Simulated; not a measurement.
MgZnO2:
```
CELL_PARAMETERS angstrom
      1.48421     0.85691     4.80629
     -1.48421     0.85691     4.80629
      0.00000    -1.71382     4.80629
ATOMIC_POSITIONS crystal
  Mg 0.00000 0.00000 0.00000
  Zn 0.50000 0.50000 0.50000
  O  0.25205 0.25205 0.25205
  O  0.74795 0.74795 0.74795
```

Cartesian axes are those of the cell as given.

Give the high-frequency dielectric tensor and the Born effective charge tensors of the independent atoms from DFPT, plane-wave PAW LDA.


ε∞:
```
4.02  0.00  0.00
0.00  4.02  0.00
0.00  0.00  3.95
```
Z* of atom 1 (Mg), rows: field, columns: displacement, in e:
```
2.00  0.00  0.00
0.00  2.00  0.00
0.00  0.00  2.32
```
Z* of atom 2 (Zn), rows: field, columns: displacement, in e:
```
2.35  0.00  0.00
0.00  2.35  0.00
0.00  0.00  1.95
```
Z* of atom 3 (O), rows: field, columns: displacement, in e:
```
-2.18   0.00   0.00
 0.00  -2.18   0.00
 0.00   0.00  -2.14
```


Space group R-3m. The workflow started from a Materials Project entry (that database holds measured and hypothetical structures alike); the Crystallography Open Database copy checked does not list it. With Mg and Zn taken as one species the cell has the higher symmetry Fm-3m, so it may be an ordered model of a mixed-site phase. Its standing as an ambient phase is unchecked. Symmetry was held in the LDA relaxation; of distortions, only those at the zone centre were tested.

Potentials: the later of the program's two PAW sets.
